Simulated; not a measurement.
## Data sheet: Si₂MoN₄ (DFT)

Si$_{2}$MoN$_{4}$:
```cif
data_Mo2N8Si4
_chemical_formula_sum 'Mo2 N8 Si4'
_space_group_name_H-M_alt 'P 1'
_space_group_IT_number 1
_cell_length_a 2.89201
_cell_length_b 2.89201
_cell_length_c 20.66621
_cell_angle_alpha 90.000
_cell_angle_beta 90.000
_cell_angle_gamma 120.000
loop_
_space_group_symop_operation_xyz
  'x, y, z'
loop_
_atom_site_label
_atom_site_type_symbol
_atom_site_fract_x
_atom_site_fract_y
_atom_site_fract_z
_atom_site_occupancy
Mo1 Mo 0.33333 0.66667 0.25000 1
Mo2 Mo 0.66667 0.33333 0.75000 1
N1 N 0.66667 0.33333 0.31015 1
N2 N 0.33333 0.66667 0.81015 1
N3 N 0.33333 0.66667 0.68985 1
N4 N 0.66667 0.33333 0.18985 1
Si1 Si 0.66667 0.33333 0.39430 1
Si2 Si 0.33333 0.66667 0.89430 1
Si3 Si 0.33333 0.66667 0.60570 1
Si4 Si 0.66667 0.33333 0.10570 1
N5 N 0.00000 0.00000 0.41893 1
N6 N 0.00000 0.00000 0.91893 1
N7 N 0.00000 0.00000 0.58107 1
N8 N 0.00000 0.00000 0.08107 1
```

Space group P6_3/mmc (No. 194); conventional cell a = 2.892 Å, b = 2.892 Å, c = 20.666 Å, α = 90.00°, β = 90.00°, γ = 120.00°.

Method: plane-wave PAW PBE+D3(BJ). The cell and atoms are relaxed at this level. Other levels are named where they apply.

**Cell and energy**

- Volume per atom = 10.69 Å³
- Density = 4.62 g/cm³
- Formation energy from the elements (no fitted shifts) = -0.97 eV/atom

**Electronic structure**

Band gap: 1.72 eV (indirect)
Valence-band maximum: at Γ
Conduction-band minimum: at H (2 equivalent valleys)
Smallest direct gap on the standard path: 2.08 eV
Hole effective mass: 1.2, 1.2, 1.3 mₑ (principal values)
Hole effective mass with spin–orbit coupling: 1.2, 1.2, 1.3 mₑ (principal values)
Gap with spin–orbit coupling: 1.72 eV

**Magnetism**

- Magnetic order = non-magnetic (starting moments vanished)

The start of the workflow was typed in or built on a structure type; neither database checked (COD, Materials Project) lists it. Whether it is the stable phase at ambient conditions was not checked. The cell was relaxed with PBE+D3(BJ) under the symmetry of its start; its stability against distortions is not shown here. The workflow began spin-polarised and lost its moments. The references are the lowest solids computed at this level, not always the standard phases (solids in place of the gases). Spin–orbit coupling is left out wherever it is not named.

Potentials: the earlier of the program's two PAW sets.
